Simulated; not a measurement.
Ba:
```yaml
crystal:
  lattice:
    - [3.44636, -2.44628, 0.00000]
    - [3.44636, 2.44628, 0.00000]
    - [0.00000, 0.00000, 6.90190]
  atoms:
    - { symbol: Ba, position: [0.74993, 0.25007, 0.25000] }
    - { symbol: Ba, position: [0.25007, 0.74993, 0.75000] }
```

Relaxed with PBEsol. Special points in fractions of this cell's reciprocal vectors: Γ (0.000, 0.000, 0.000); Y (0.500, 0.500, 0.000); F0 (0.376, 0.624, 0.000); Δ0 (-0.376, 0.376, 0.000); Z (0.000, 0.000, 0.500); B0 (-0.376, 0.376, 0.500); G0 (0.376, 0.624, 0.500); T (0.500, 0.500, 0.500); S (0.000, 0.500, 0.000); R (0.000, 0.500, 0.500).

Task: List the band energies nearest the Fermi level at these points for plane-wave PAW PBEsol.

Result: In eV from the Fermi level; about four levels below and three above (degenerate sets whole), none deeper than 8.9 eV; points with the same levels are listed once.

| k | below | above |
|---|---|---|
| Γ | -2.77 -0.93 | 0.68 1.52 1.92 |
| Y | -0.93 -0.62 -0.62 | 0.68 1.53 3.48 |
| F0 | -0.30 -0.29 -0.29 | 0.55 1.15 2.94 |
| Z | -1.68 -1.68 | 1.18 1.18 1.20 1.20 |
| B0 | – | 0.32 0.32 0.33 0.33 |
| T | -0.25 -0.25 | 0.22 0.22 1.87 1.87 |
| S | -0.37 -0.37 | 0.52 0.53 0.95 0.95 |
| R | -0.93 -0.93 | 0.70 0.70 1.51 1.51 |

Space group I4/mmm (nearly bcc (W type)). The cell lies within 0.08 Å of space group Im-3m (bcc (W type)), so the lower symmetry may be a remainder of the relaxation. The cell was relaxed with PBEsol under the symmetry of its start. Point labels and valley counts follow the cell and symmetry of the run, lower than the named group. Spin–orbit coupling is left out wherever it is not named.

Potentials: the later of the program's two PAW sets.
